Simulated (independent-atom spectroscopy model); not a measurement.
## La₂Te₅: electron backscattering and penetration

Material: La₂Te₅, density 6.676 g/cm³ (from a DFT-relaxed cell). Monte Carlo simulation with 6000 electron tracks, free-atom Dirac elastic cross sections and the Joy-Luo stopping power; no straggling, secondaries or channelling.

Beam tilt 45° from the normal.

```tsv
beam (keV)	backscatter coefficient	mean exit energy / beam energy	depth holding 99 % of tracks (nm)	median deposition depth (nm)	radius holding 90 % of exits (nm)
3	0.49	0.74	79	20	43
20	0.51	0.79	1400	390	790
30	0.53	0.79	2700	740	1500
```

Run: 1.6 s of CPU time on 1 thread of Intel(R) Xeon(R) Processor @ 2.60GHz (shared host), peak memory 0.87 GiB.
